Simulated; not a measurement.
An input:

Input:
```yaml
crystal:
  lattice:
    - [3.7569841923, 3.1315874193, 0.0]
    - [-3.7569841923, 3.1315874193, 0.0]
    - [-3.0594764177, 0.0, 5.5500428125]
  atoms:
    - { symbol: Ge, position: [0.8068263693, 0.4355113819, 0.0788886884] }
    - { symbol: Ge, position: [0.4355113819, 0.8068263693, 0.9211113116] }
    - { symbol: As, position: [0.1919264803, 0.5623318975, 0.4150263029] }
    - { symbol: As, position: [0.5623318975, 0.1919264803, 0.5849736971] }
    - { symbol: Au, position: [0.5004296395, 0.0029942316, 0.2469376164] }
    - { symbol: Au, position: [0.0029942316, 0.5004296395, 0.7530623836] }
kpoints:
  mp_grid: { grid: [6, 6, 5] }
  band_path:
    path:
      - [[0.0, 0.0, 0.0], [0.476478951, 0.476478951, 0.0]]  # Γ-C
      - [[-0.476478951, 0.523521049, 0.0], [-0.5, 0.5, 0.0], [0.0, 0.0, 0.0], [-0.5, 0.5, 0.5], [-0.3468463726, 0.6531536274, 0.5]]  # C_2-Y_2-Γ-M_2-D
      - [[0.3468463726, 0.3468463726, 0.5], [0.0, 0.0, 0.5], [0.0, 0.0, 0.0]]  # D_2-A-Γ
      - [[0.0, 0.5, 0.5], [0.0, 0.0, 0.0], [0.0, 0.5, 0.0]]  # L_2-Γ-V_2
      - [VBM, CBM]
    npoints: 12
hamiltonian:
  xc: r2scan
  pseudopotentials: { paw: { folder: ./paw }, kind: paw }
scf:
  n_extra_bands: 12
  convergence: { dr2_threshold: 0.0000000001 }
  occupations: { method: fixed }
checkpoint: { write: static.run }
output:
  forces: true
  stress: true
  eigenvalues: true
  cutoff_correction: 700 eV
  dos:
    e_range: [-15.0, 12.0]
    de: 0.05
    nscf_kmesh: { grid: [9, 9, 8] }
    projected: { site_lists: { cell: [As, Au, Ge] } }
```

**Question.** How many symmetry operations and irreducible k-points will the run report?

**Answer.** 2 operations, 55 of 180 k-points.

**Question.** With a cutoff of 500 eV, how many plane waves at Γ?

**Answer.** 3315.

It took about 14 core-minutes (a rough figure) on shared server cores.

Space group C2. The workflow started from a Materials Project entry (that database holds measured and hypothetical structures alike); the Crystallography Open Database copy checked does not list it. With Ge and As taken as one species the cell has the higher symmetry C2/c, so it may be an ordered model of a mixed-site phase. Whether it is the stable phase at ambient conditions was not checked. The r²SCAN relaxation kept the symmetry of its start; its stability against distortions is not shown here. Scalar-relativistic: spin–orbit coupling is off unless named, which matters more the heavier the elements.

Potentials: the earlier of the program's two PAW sets. The files were generated under PBE; for other functionals the program regenerates the frozen cores, and for LDA and PBEsol the local potential too.

The program is a plane-wave DFT code.
